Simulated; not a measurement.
AgI:
```
CELL_PARAMETERS angstrom
      4.32632     0.00000     0.00000
     -2.16316     3.74670     0.00000
      0.00000     0.00000    14.38149
ATOMIC_POSITIONS crystal
  Ag 0.00000 0.00000 0.32365
  Ag 0.00000 0.00000 0.82365
  Ag 0.66667 0.33333 0.42653
  Ag 0.33333 0.66667 0.92653
  I  0.00000 0.00000 0.01804
  I  0.00000 0.00000 0.51804
  I  0.66667 0.33333 0.23177
  I  0.33333 0.66667 0.73177
```

Relaxed with LDA. Special points in fractions of this cell's reciprocal vectors: Γ (0.000, 0.000, 0.000); M (0.500, 0.000, 0.000); K (0.333, 0.333, 0.000); A (0.000, 0.000, 0.500); L (0.500, 0.000, 0.500); H (0.333, 0.333, 0.500).

**Question.** List the band energies nearest the valence-band maximum at these points for the unnamed program at the LDA level (PAW).

**Answer.** In eV from the valence-band maximum; about four levels below and three above (degenerate sets whole), none deeper than 8.9 eV; points with the same levels are listed once.

| k | below | above |
|---|---|---|
| Γ | -0.30 -0.30 -0.28 0.00 0.00 | 1.25 2.91 3.15 |
| M | -1.29 -1.15 -0.63 -0.15 | 2.42 2.74 3.92 |
| K | -1.55 -1.55 -1.14 -0.83 -0.83 | 3.39 3.80 3.80 |
| A | -0.10 -0.10 -0.10 -0.10 | 2.03 2.03 3.36 3.36 |
| L | -1.38 -1.38 -0.36 -0.36 | 2.92 2.92 3.49 3.49 |
| H | -1.48 -1.48 -0.71 -0.71 | 3.35 3.35 3.90 3.90 |

Space group P6_3mc. The first step of the workflow began from a Materials Project structure, measured or hypothetical. Its sites differ from those of the usual phase in this space group: another stacking or structure type. The LDA relaxation kept the symmetry of its start; whether a distortion lowers the energy is not shown. The run is not spin-polarised. A crystal of weakly bound layers computed without a dispersion correction: the cell and the soft elastic constants depend strongly on that. Spin–orbit coupling is left out wherever it is not named.

Potentials: the later of the program's two PAW sets.
